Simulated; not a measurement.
How YbS converges under different mixers and occupations

System: YbS, an experimental structure (space group Fm-3m); the cell holds 2 atoms. Source: COD entry 1538573; it may be a high-temperature, high-pressure or metastable form.

```
Yb S
1.0
     0.00000    2.83850    2.83850
     2.83850    0.00000    2.83850
     2.83850    2.83850    0.00000
Yb S
1 1
Direct
  0.50000 0.50000 0.50000
  0.00000 0.00000 0.00000
```

Atoms are numbered from 1 in the order listed.

Computed with an electronic-structure code, DFT, PBE+U, PAW, plane waves, scalar-relativistic.

| Item | Value |
| --- | --- |
| Hubbard term (Dudarev form) | U − J = 3.3 eV on Yb f, on Löwdin-orthonormalised all-electron atomic orbitals |
| Plane-wave cutoff | 420 eV |
| k-point mesh | 6×6×6 (Γ-centred) |
| Occupations | Fermi–Dirac smearing, 0.05 eV |
| Spin | collinear, starting moments Yb1 1.00 μB |

The starting density is a sum of atomic densities. β is the mixing step of the charge; the magnetisation has a step of its own, which the program sets unless it is named.

The cell's symmetry can hold the f shell in a filling that isn't the lowest. With one magnetic atom in the cell its copies can only be parallel; orders in a larger cell may lie lower. Only one magnetic start was run, with no search, so the state need not be the lowest.

Launched as:
```sh
dft run input.yaml --threads 2 --pin off --max-ram 5120MiB --backend cpu --events-out ev --progress --plain --runs-dir out
```

Machine: 2 threads of Intel(R) Xeon(R) Platinum 8259CL CPU @ 2.50GHz (Skylake/Cascade Lake), with other jobs on the host.

One run per row. The search for lower states is off throughout, and rows that name a mixer don't switch to direct minimisation unless they say so. “A, then B” is a new run with the settings A changed by B. Counts include iterations that the program adds to test a close or to solve more bands, and some failed runs stop two short of their limit.

```csv
settings,iteration limit,outcome,wall time (s),result against the default run
default SCF settings,default,converged in 17 iterations,3.9,reference
k-point mesh 3x3x3,100,converged in 17 iterations,1.7,"free energy shifted by +53.7 meV/atom, pressure 1.0 GPa against -0.1"
"linear mixing, β 0.2, Kerker",100,converged in 72 iterations,6.6,the same free energy
"Fermi–Dirac width 0.01 eV, no switch to direct minimisation",100,converged in 16 iterations,3.7,"free energy shifted by +0.3 meV/atom, zero-width estimate shifted by -0.2 meV/atom"
"linear mixing, β 0.2, no preconditioner",100,converged in 64 iterations,7.8,the same free energy
"Fermi–Dirac width 0.001 eV, no switch to direct minimisation",100,converged in 15 iterations,3.2,"free energy shifted by +0.3 meV/atom, zero-width estimate shifted by -0.2 meV/atom"
fixed occupations,100,input refused,0.21,"inconsistent input (scf.occupations.method, magnetization): a σ = 0 step fill (method: fixed, or a smearing width below the step floor) with no hard lock on the total moment puts the same N_el/2 bands in each spin channel, [...]"
"fixed occupations, then Fermi–Dirac smearing of 0.1 eV",100,converged in 16 iterations,3.9,"free energy shifted by -2.3 meV/atom, zero-width estimate shifted by +1.0 meV/atom, pressure -0.3 GPa against -0.1"
iteration limit 12,12,not converged after 12 iterations,2.5,cut off early
"iteration limit 12, then iteration limit raised to 200",200,converged in 17 iterations,3.9,the same free energy
iteration limit 15,15,not converged after 15 iterations,2.7,cut off early
```

With the default settings (MSR1 mixing, preconditioner Kerker) the run converges, non-magnetic, a gap of 0.19 eV on the k-mesh. At the default threshold and band count the same state takes 17 iterations at best (“default SCF settings”) and 72 at worst (“linear mixing, β 0.2, Kerker”). 3 of 11 runs gave no result.
